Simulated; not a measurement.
# AgAt (space group Fm-3m, from a cell of AgI)

Level of theory: DFT, PBE, scalar-relativistic, no spin polarisation; plane waves to 600 eV with PAW datasets, 10×10×10 k-mesh, Gaussian smearing of 0.05 eV. The datasets are the program's generated set soft_2.

Space group Fm-3m (No. 225). a = 6.310 Å, b = 6.310 Å, c = 6.310 Å, α = 90.00°, β = 90.00°, γ = 90.00°
| atom | site | symmetry | x | y | z |
| --- | --- | --- | --- | --- | --- |
| Ag | 4a | m-3m | 0.0000 | 0.0000 | 0.0000 |
| At | 4b | m-3m | 0.5000 | 0.0000 | 0.0000 |

The structure was built from a prototype; whether the compound forms in it isn't claimed.

**Question.** Which orbitals carry the states at the Fermi level, and how many states are there?

**Answer.** The filled and empty bands only just touch, so this is a zero-gap or semimetallic case rather than a good metal. Within 0.1 eV of it: At 6p 76 %, Ag 4d 23 % (shares among the projected shells). The Fermi level sits on a steep edge: the density of states is 0.5, 0.0 and 0.0 states/eV per cell at −0.1, 0 and +0.1 eV.

Density of states (tetrahedra, averaged over 0.5 eV; states/eV per cell of 2 atoms; energy in eV from the Fermi level; projections on Löwdin-orthogonalised atomic orbitals, summed over sites):

```
    E  total  Ag 4d  At 6p  Ag 5s  At 6s
-5.10    0.0    0.0    0.0    0.0    0.0
-4.60    1.8    0.5    1.0    0.3    0.0
-4.10    5.5    3.3    2.0    0.2    0.0
-3.60    4.8    3.9    0.9    0.0    0.0
-3.10    9.2    8.8    0.3    0.1    0.0
-2.60    3.0    1.7    0.9    0.3    0.0
-2.10    1.6    0.4    1.1    0.1    0.0
-1.60    1.9    0.4    1.4    0.1    0.0
-1.10    1.9    0.4    1.4    0.0    0.0
-0.60    1.6    0.3    1.2    0.0    0.0
-0.10    0.7    0.2    0.5    0.0    0.0
 0.40    0.1    0.0    0.0    0.0    0.0
 0.90    0.2    0.0    0.0    0.1    0.0
 1.40    0.3    0.0    0.1    0.2    0.0
 1.90    0.5    0.0    0.1    0.3    0.0
 2.40    0.8    0.0    0.2    0.5    0.0
 2.90    1.3    0.0    0.3    0.6    0.0
 3.40    0.8    0.0    0.1    0.3    0.0
 3.90    0.3    0.0    0.0    0.1    0.0
 4.40    1.0    0.0    0.1    0.1    0.0
 4.90    1.0    0.0    0.0    0.1    0.0
 5.40    1.5    0.0    0.0    0.0    0.0
 5.90    1.5    0.0    0.0    0.0    0.0
```

These numbers lack spin–orbit coupling. The cutoff lies a little under the one recommended for one of the datasets.

Time and hardware: the PBE single point behind this (2 atoms in its input) took 26 s on 2 threads (processor not recorded). The program was a development build.
